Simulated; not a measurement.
**MgAu4Se4Cl4O12: field gradients at two levels of theory**

Cell: a computed structure from the Materials Project (it need not be an observed phase).

```
Mg Se Au Cl O
1.0
     4.80783    0.00000    0.00000
    -0.68589   10.03004    0.00000
    -0.66211   -1.18776   11.31918
Mg Se Au Cl O
1 4 4 4 12
Direct
  0.16237 0.73243 0.30365
  0.21762 0.10498 0.27054
  0.75862 0.30596 0.92531
  0.34191 0.77435 0.03395
  0.70898 0.86381 0.73402
  0.94254 0.45017 0.20193
  0.97947 0.01027 0.99520
  0.97527 0.58577 0.81176
  0.00933 0.96412 0.50023
  0.61105 0.51637 0.67660
  0.20037 0.51717 0.37678
  0.73453 0.76382 0.44179
  0.29685 0.15560 0.54853
  0.29135 0.04533 0.12475
  0.32601 0.64253 0.92223
  0.89521 0.14776 0.26122
  0.98234 0.81566 0.02733
  0.34943 0.69775 0.15937
  0.02522 0.20728 0.97336
  0.68637 0.39948 0.05139
  0.00488 0.77722 0.76051
  0.16269 0.93484 0.33712
  0.01919 0.40009 0.85748
  0.66483 0.96200 0.86600
  0.87580 0.99400 0.66633
```

Atoms are numbered from 1 in the order listed; like atoms form one site, named after its first atom.

First run. Method: Kohn–Sham DFT, PBE, plane waves and PAW, scalar-relativistic, 420 eV cutoff, Γ-centred 6×3×3 k-points, Fermi–Dirac smearing 0.05 eV.

```csv
site,atom,V_zz (10²¹ V/m²),η
Mg,1,3.52,0.16
Se2,2,-35.9,0.31
Se3,3,-31.2,0.14
Se4,4,-32.0,0.36
Se5,5,-30.3,0.16
Au6,6,-21.8,0.54
Au7,7,7.35,0.71
Au8,8,-10.23,0.94
Au9,9,-8.40,0.31
Cl11,11,16.88,0.75
Cl13,13,33.5,0.07
O16,16,12.76,0.31
O22,22,-15.21,0.71
O24,24,14.59,0.76
```

Second run. The same atoms and settings, except that the functional is r2SCAN and the cutoff is 500 eV.

Question: What does the second run give?

Answer: 

```csv
site,atom,V_zz,η,change of V_zz
Mg,1,3.51,0.13,-0.01
Se2,2,-38.7,0.33,-2.76
Se3,3,-33.2,0.11,-2.01
Se4,4,-34.1,0.34,-2.15
Se5,5,-32.4,0.15,-2.05
Au6,6,-30.4,0.40,-8.57
Au7,7,-5.78,0.89,–
Au8,8,7.00,0.56,–
Au9,9,-4.14,0.52,+4.26
Cl11,11,16.28,0.72,-0.60
Cl13,13,33.1,0.06,-0.35
O16,16,13.51,0.31,+0.75
O22,22,-15.61,0.72,-0.40
O24,24,15.29,0.76,+0.70
```

The largest change of V_zz along a kept axis is on Au6, from -21.8 to -30.4. In per cent, |V_zz| changes by 0 on Mg, +6 to +8 on Se, -51 to +39 on Au, -4 to -1 on Cl, +3 to +6 on O (all sites that start above 0.5, bar those whose gradient vanishes or changes sign or whose main axis turns by over 40°). Where |V_zz| stays above 0.1 and the axes keep their order, η moves most on Au9, from 0.31 to 0.52. On Au8, Au7 the largest principal value lies along another axis in the second run, so the two V_zz can't be compared directly. The table leaves out 11 of the 25 sites, with |V_zz| up to 31.61; their tensors move by 0.86 at most along any direction. The statements above cover all sites.

Spin–orbit coupling is left out, which by the program's warning shifts gradients at and beside heavy atoms such as Au by some per cent, and by up to a factor of two.
For the first run: The largest force is 0.4 eV/Å, so the atoms aren't at the calculated equilibrium and relaxing them would move these values.
For the second run: The largest force is 1.2 eV/Å, so the atoms aren't at the calculated equilibrium and relaxing them would move these values. With these PAW files V_zz is typically within 2 to 3 % of all-electron values, but misses above 10 % occur on Au.

Of two timed runs behind this (inputs of 25 atoms), the shorter took 10 min of wall time and the longer 16 min, on 2 threads of Intel Xeon at 2.5 GHz (Skylake/Cascade Lake). Launch command: `dft run input.yaml --threads 2 --pin off --max-ram 5120MiB --backend cpu --events-out ev --progress --plain --runs-dir out`. The hosts were shared with other jobs. The program was a development build.
